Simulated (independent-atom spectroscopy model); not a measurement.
Ho₃Sb₄Pd₈: photoelectron survey

Material: Ho₃Sb₄Pd₈, density 10.687 g/cm³ (from a DFT-relaxed cell). Peak areas are calculated for a homogeneous solid (computed cross sections, dipole angular factors, TPP-2M paths, tabulated binding energies of the elements, no chemical shifts). The TPP-2M gap parameter is set to 0, which shortens the paths if the solid is an insulator. Listed are full shells bound by more than 14 eV, with kinetic energy above 150 eV and area above 1 % of the strongest (a doublet is listed only if both partners pass the cuts on binding and kinetic energy, and then whole if its stronger partner passes 1 %); Auger lines and the 2s levels of N, O and F are left out, and shallow levels are bands in real solids.

Conditions: photon energy 1253.6 eV, 54.7° between source and analyser.

```tsv
binding energy (eV)	assignment	relative intensity
24.1	Ho 5p3/2	2.3
30.8	Ho 5p1/2	1.1
32.1	Sb 4d5/2	11.5
33.3	Sb 4d3/2	7.9
49.3	Ho 5s	1.2
50.9	Pd 4p3/2	13.7
55.7	Pd 4p1/2	7.0
87.1	Pd 4s	6.3
95.6	Sb 4p	15.1
153.2	Sb 4s	4.2
160.0	Ho 4d	46.7
308.2	Ho 4p3/2	14.0
335.2	Pd 3d5/2	100.0
340.5	Pd 3d3/2	68.5
343.5	Ho 4p1/2	5.9
432.4	Ho 4s	4.8
528.2	Sb 3d5/2	70.8
532.3	Pd 3p3/2	57.5
537.5	Sb 3d3/2	48.3
559.9	Pd 3p1/2	27.5
671.6	Pd 3s	17.9
766.4	Sb 3p3/2	27.2
812.7	Sb 3p1/2	12.0
940.0	Sb 3s	6.9
```

Problem. How do the shares of the listed intensity compare with the atomic fractions?

Solution. Pd: 51.6 % of the intensity, 53.3 % of the atoms; Sb: 35.3 % of the intensity, 26.7 % of the atoms; Ho: 13.1 % of the intensity, 20.0 % of the atoms. Subshell cross sections and mean free paths differ from peak to peak.
